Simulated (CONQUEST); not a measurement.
Band structure of SiC (F-43m, 8 atoms in the cell; from Materials Project mp-8062).

```yaml
crystal:
  lattice:
    - [4.35399, 0.00000, 0.00000]
    - [0.00000, 4.35399, 0.00000]
    - [0.00000, 0.00000, 4.35399]
  atoms:
    - { symbol: Si, position: [0.25000, 0.25000, 0.75000] }
    - { symbol: Si, position: [0.25000, 0.75000, 0.25000] }
    - { symbol: Si, position: [0.75000, 0.25000, 0.25000] }
    - { symbol: Si, position: [0.75000, 0.75000, 0.75000] }
    - { symbol: C, position: [0.00000, 0.00000, 0.00000] }
    - { symbol: C, position: [0.00000, 0.50000, 0.50000] }
    - { symbol: C, position: [0.50000, 0.00000, 0.50000] }
    - { symbol: C, position: [0.50000, 0.50000, 0.00000] }
```

Level of theory: PBE, numerical atomic orbitals double-zeta with polarisation (the shipped basis), PseudoDojo norm-conserving potentials made for PBE (CONQUEST).

Settings: basis = DZP; Diag.MPMeshX, Y, Z = 4 4 4; potentials = PseudoDojo norm-conserving PBE; Grid.GridCutoff = 140 Ha; DM.SolutionMethod = diagon; Diag.kT = 0.000367 Ha; Diag.GammaCentred = true; minE.SCTolerance = 1.0e-06; SC.MaxIters = 100; SC.LinearMixingFactor = 0.5; AtomMove.TypeOfRun = static.

The program uses no crystal symmetry, so grid and mesh can part values that symmetry would make equal. The atom-centred basis is finite, which shifts total energies, pressures, gaps and forces against plane waves. The structure comes from a collection of computed structures, made at another level of theory; the collection holds predicted forms beside known ones.

Problem. Predict the gap along the standard path.

Solution. The gap along the path of this cell's zone is 1.31 eV.

Points are given in units of this cell's reciprocal vectors. Levels in eV from the top of the valence band on the SCF mesh, bands 13 to 17:
```tsv
point	13	14	15	16	17
Γ (0 0 0)	-3.22	0.00	0.00	0.00	1.31
X (0 0.5 0)	-1.96	-1.96	-1.96	-1.96	4.08
M (0.5 0.5 0)	-1.20	-1.20	-1.20	-1.20	5.59
R (0.5 0.5 0.5)	-1.04	-1.04	-1.04	-1.04	5.62
```

Higher empty bands are left out: an atom-centred basis made for the valence describes them poorly.

The labels belong to the zone of the cell as typed, which is larger than the primitive one, so the bands are folded: a gap that looks direct here can be indirect in the primitive zone.
